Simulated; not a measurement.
# LiF with Cs replacing Li: gradients before and after relaxing the atoms

Start: a supercell of LiF (rock salt type, Fm-3m) built from a structure deposited in the COD, with all atoms left at the host's positions.

Space group Fm-3m (No. 225); a = 12.0840 Å.

```
site  Wyckoff  site symmetry       x       y       z
  Cs       4a           m-3m  0.0000  0.0000  0.0000
 Li2      48h           m.m2  0.1667  0.1667  0.0000
 Li5      32f            .3m  0.3333  0.1667  0.1667
Li15      24e           4m.m  0.5000  0.5000  0.3333
 F28      32f            .3m  0.1667  0.1667  0.1667
 F30      24e           4m.m  0.5000  0.5000  0.1667
 F32      48i           m.m2  0.5000  0.3333  0.3333
 F41       4b           m-3m  0.5000  0.5000  0.5000
```

One atom of each set is listed; the run and its k-mesh use a cell of 54 atoms with edges of 8.54, 8.54, 8.54 Å.

Computed with an electronic-structure code: DFT, PBE, plane waves and PAW, scalar-relativistic, 420 eV cutoff, Γ-centred 3×3×3 k-points, Fermi–Dirac smearing 0.01 eV.

The largest force at the start is 11 eV/Å. Relaxing the ions at fixed cell moves them by 0.415 Å at most (atom 30, F) and 0.152 Å rms.

| site | moved (Å) | first shell before | first shell after | V_zz before (10²¹ V/m²) | η before |
| --- | --- | --- | --- | --- | --- |
| Cs | 0.000 | 6 F at 2.01 Å | 6 F at 2.43 Å | 0.00 | – |
| Li2 | 0.103 | 6 F at 2.01 Å | 6 F at 1.94–2.11 Å | 0.037 | 0.57 |
| Li15 | 0.115 | 6 F at 2.01 Å | 6 F at 1.71–2.02 Å | -0.033 | 0.00 |
| F28 | 0.012 | 6 Li at 2.01 Å | 6 Li at 2.01–2.03 Å | 0.20 | 0.00 |
| F30 | 0.415 | 5 Li at 2.01 Å, 1 Cs at 2.01 Å | 5 Li at 1.71–2.11 Å | -5.94 | 0.00 |
| F32 | 0.005 | 6 Li at 2.01 Å | 6 Li at 1.94–2.02 Å | -0.11 | 0.44 |

Question: What are V_zz and η after the relaxation?

Answer: 

```csv
site,V_zz after,η after,change of V_zz
Cs,0.00,–,0.00
Li2,0.12,0.88,+0.08
Li15,-0.13,0.00,-0.09
F28,0.36,0.00,+0.16
F30,-4.01,0.00,+1.93
F32,-2.47,0.34,-2.36
```

The largest change of V_zz is on F32, from -0.11 to -2.47. In per cent, |V_zz| changes by -33 on F (all sites that start above 0.5). On F32 V_xx and V_yy change places (or their axes turn by over 50°), so the two values of η hide a larger change. Other sites with |V_zz| of 0.02 or less aren't listed.

The defect repeats with the cell of 54 atoms, so it feels its images: sites between two images don't show the values beside a lone defect, and zeros or small values of η there can come from the images' arrangement.
Before: Without spin–orbit coupling (the program notes it for Cs) the gradients can shift by some per cent, and by up to a factor of two, as the program warns. The cell keeps the host's lattice, where the PBE pressure is 20 GPa. The neighbours have not yet relaxed around the defect (largest force 11 eV/Å), so the values at and beside it are those of a strained start, not of the defect in a real crystal.
After: The relaxation keeps the site symmetry m-3m of the start, so the impurity can't leave its site; a start off the site could end lower. With these PAW files V_zz is typically within 2 to 3 % of all-electron values, but misses above 10 % occur on Li. The cell keeps the host's lattice, where the PBE pressure is 11 GPa.

Cost: of two timed runs behind this (inputs of 54 atoms), the shorter needed 64 s of wall time and the longer 2.8 min, on one thread of Arm Neoverse V1. Launch command: `dft run input.yaml --threads 1 --pin off --max-ram 3072MiB --backend cpu --events-out ev --progress --plain --runs-dir out`. The machines were shared with other jobs. The program was a development build.
